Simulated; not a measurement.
TiN (rock salt, Fm-3m) at seven volumes, r²SCAN (plane waves, PAW), scaled uniformly. One row is withheld.

```tsv
V (Å³/atom)	P (GPa)
8.624	33.97
8.908	20.82
9.192	9.59
9.477	-0.01
9.761	-8.22
10.045	?
10.330	-21.26
```

Task: Fit the shown pressures and predict the withheld one.

Result: P = (3/2)B₀(x^(7/2) − x^(5/2))[1 + (3/4)(B′ − 4)(x − 1)] with x = (V₀/V)^(2/3). Least squares on the six rows gives V₀ = 9.476 Å³/atom, B₀ = 295 GPa, B′ = 4.21. At V = 10.045, x = 0.9619 and P = -15.22 GPa. The run itself gave -15.25 GPa.

The r²SCAN relaxation kept the symmetry of its start; of distortions, only those at the zone centre were tested. No spin polarisation was allowed.

Potentials: the later of the program's two PAW sets.
